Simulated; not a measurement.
A short materials screen. In a layered crystal C₃₃ measures how stiffly the sheets hold together, C₄₄ how easily they slide, and C₁₁/C₃₃ how unlike sound travels along and across them.

MoS2 (P6₃/mmc) serves as the reference. Hexagonal and trigonal crystals, c along the stacking.

Levels of theory: C₁₁, C₃₃, C₄₄: r²SCAN with a dispersion term, elastic tensor; density: r²SCAN, relaxed cell. The D4 dispersion term is added in values of the rows graphite, ZrS2, MoTe2, MoS2 (P6₃/mmc), Bi2Se3, PtS2, WS2, MoS2 (R3m), hexagonal BN, TiTe2.

Runs started from generated or typed cells of the structure named: graphite; ZrS2; MoTe2; MoS2 (P6₃/mmc); Bi2Se3; PtS2; MoS2 (R3m); hexagonal BN; TiTe2. Spin–orbit coupling is left out unless named.

The figures follow from the printed values by these rules: anisotropy = C₁₁/C₃₃; longitudinal speed in the plane = √(C₁₁/ρ); longitudinal speed along c = √(C₃₃/ρ); transverse speed along c = √(C₄₄/ρ).

| crystal | C₁₁ (GPa) | C₃₃ (GPa) | C₄₄ (GPa) | density (g/cm³) | C₁₁/C₃₃ | in-plane speed (km/s) | cross-plane speed (km/s) | shear speed along c (km/s) |
|---|---|---|---|---|---|---|---|---|
| graphite | 1090 | 36.0 | 3.97 | 2.26 | 30 | 22.0 | 4.0 | 1.33 |
| ZrS2 (CdI2 type) | 140 | 29.2 | 7.80 | 3.71 | 4.8 | 6.1 | 2.8 | 1.45 |
| MoTe2 (P6₃/mmc) | 126 | 38.4 | 16.2 | 7.51 | … | … | … | … |
| MoS2 (P6₃/mmc), reference | 230 | 44.1 | 14.0 | 4.88 | 5.2 | 6.9 | 3.0 | 1.69 |
| Bi2Se3 (R-3m) | 83.4 | 31.6 | 16.1 | 7.42 | 2.6 | 3.4 | 2.1 | 1.47 |
| PtS2 (CdI2 type) | 206 | 21.9 | 20.8 | 7.58 | 9.4 | 5.2 | 1.7 | 1.66 |
| WS2 (P6₃/mmc) | 253 | 44.5 | 14.2 | 7.53 | 5.7 | 5.8 | 2.4 | 1.37 |
| MoS2 (R3m) | 231 | 40.1 | 14.1 | 4.89 | 5.8 | 6.9 | 2.9 | 1.70 |
| hexagonal BN | 921 | 33.2 | 5.48 | 2.31 | … | … | … | … |
| TiTe2 (CdI2 type) | 81.5 | 30.1 | 14.0 | 6.08 | 2.7 | 3.7 | 2.2 | 1.52 |

Q: What belongs in the gaps?

A: 
- hexagonal BN: anisotropy: 921/33.2 = 28; in-plane speed: √(921/2.31) = 20.0 km/s; cross-plane speed: √(33.2/2.31) = 3.8 km/s; shear speed along c: √(5.48/2.31) = 1.54 km/s.
- MoTe2: anisotropy: 126/38.4 = 3.3; in-plane speed: √(126/7.51) = 4.1 km/s; cross-plane speed: √(38.4/7.51) = 2.3 km/s; shear speed along c: √(16.2/7.51) = 1.47 km/s.

Ranking by anisotropy, highest first: graphite (30 ± 3.7) ≈ hexagonal BN (28 ± 3.4), PtS2 (9.4 ± 1.2), MoS2 (R3m) (5.8 ± 0.71) ≈ WS2 (5.7 ± 0.70) ≈ MoS2 (P6₃/mmc) (5.2 ± 0.64) ≈ ZrS2 (4.8 ± 0.59), MoTe2 (3.3 ± 0.40), TiTe2 (2.7 ± 0.33) ≈ Bi2Se3 (2.6 ± 0.32). The ± follows from allowances picked for this note (C₁₁ 5 %, C₃₃ 5 %, 10 % for the model), carried to first order and added in quadrature; ≈ joins neighbours closer than their two ± added in quadrature.

C₃₃ and C₄₄ depend strongly on the dispersion correction. Where several phases of a formula are at hand, those over 0.1 eV/atom above the lowest were not drawn (by r²SCAN where it compared them, else by the largest value; a layered or molecular lowest phase counts only with a dispersion term); other phases could lie lower still. The rows are a sample and no shortlist: familiar crystals first, some related and some not, whatever their agreement with measurement; tables with many equal figures were not kept. Limits of the draw: C₄₄ over 0.3 GPa; no unfamiliar magnets, and cubic perovskites only if shown or known to be stable. As a rule kept out of such tables: 4f compounds, open-shell compounds run without a Hubbard term, cells found unstable in the tests at hand, cells close to a higher symmetry, and runs set to a pressure or over 12 % in volume from the crystal's fullest run.
